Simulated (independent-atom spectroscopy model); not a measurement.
## X-ray reflectivity of Zr / Si

Model calculation of the specular X-ray reflectivity by Parratt recursion with Névot-Croce roughness and Henke factors; no beam divergence or background; θ is the grazing angle of incidence, not 2θ. Photon energy 6930.3 eV; layers from the top.

| layer | density (g/cm³) | thickness (nm) | roughness of its top (nm) |
| --- | --- | --- | --- |
| Zr | 5.56 | 5.53 | 0.93 |
| Si | 2.33 | substrate | 0.87 |

```csv
θ (°),log₁₀ R
0.1,-0.02
0.15,-0.03
0.2,-0.05
0.25,-0.09
0.3,-0.41
0.35,-0.62
0.4,-0.81
0.45,-1.00
0.5,-1.20
0.55,-1.40
0.6,-1.61
0.65,-1.84
0.7,-2.09
0.75,-2.35
0.8,-2.65
0.85,-2.98
0.9,-3.37
0.95,-3.78
1,-4.10
1.05,-4.14
1.1,-4.03
1.15,-3.94
1.2,-3.90
1.25,-3.91
1.3,-3.96
1.35,-4.03
1.4,-4.14
1.45,-4.27
1.5,-4.42
1.55,-4.60
1.6,-4.81
1.65,-5.06
1.7,-5.35
1.75,-5.69
1.8,-6.11
1.85,-6.63
1.9,-7.04
1.95,-6.91
2,-6.69
2.05,-6.57
2.1,-6.53
2.15,-6.54
2.2,-6.60
2.25,-6.69
2.3,-6.81
2.35,-6.95
2.4,-7.13
2.45,-7.33
2.5,-7.56
2.55,-7.83
2.6,-8.14
2.65,-8.52
2.7,-8.99
```

The reflectivity stays below one half from 0.3° on. Away from its ends the grid shows 2 minima deeper than 0.02 in log₁₀ R, and log₁₀ R is -9.0 at 2.7°.
